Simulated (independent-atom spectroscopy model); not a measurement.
## X-ray reflectivity of GaAs / TaN / InSb / Ti / SiC

Simulated: specular X-ray reflectivity by Parratt recursion with Névot-Croce roughness and Henke factors; no beam divergence or background; θ is the grazing angle of incidence, not 2θ. Photon energy 8047.8 eV; layers from the top.

```tsv
layer	density (g/cm³)	thickness (nm)	roughness of its top (nm)
GaAs	4.91	38.7	0.4
TaN	12.73	33.9	0.29
InSb	4.96	10.7	0.73
Ti	3.96	31.3	0.45
SiC	3.21	substrate	0.26
```

(θ (°), log₁₀ R): (0.060, -0.01), (0.070, -0.01), (0.080, -0.01), (0.090, -0.01), (0.100, -0.01), (0.110, -0.01), (0.120, -0.01), (0.130, -0.01), (0.140, -0.01), (0.150, -0.02), (0.160, -0.02), (0.170, -0.02), (0.180, -0.02), (0.190, -0.02), (0.200, -0.02), (0.210, -0.03), (0.220, -0.03), (0.230, -0.03), (0.240, -0.04), (0.250, -0.04), (0.260, -0.05), (0.270, -0.06), (0.280, -0.07), (0.290, -0.10), (0.300, -0.19), (0.310, -0.79), (0.320, -0.52), (0.330, -0.23), (0.340, -0.27), (0.350, -0.48), (0.360, -0.77), (0.370, -0.45), (0.380, -0.28), (0.390, -0.25), (0.400, -0.30), (0.410, -0.41), (0.420, -0.57), (0.430, -0.57), (0.440, -0.47), (0.450, -0.45), (0.460, -0.55), (0.470, -0.73), (0.480, -0.91), (0.490, -1.17), (0.500, -1.49), (0.510, -1.55), (0.520, -1.54), (0.530, -1.37), (0.540, -1.16), (0.550, -1.09)

The reflectivity stays below one half from 0.41° on. Away from its ends the grid shows 4 minima deeper than 0.02 in log₁₀ R, and log₁₀ R is -1.1 at 0.55°. Above the critical angle this step would barely resolve the fastest fringes.
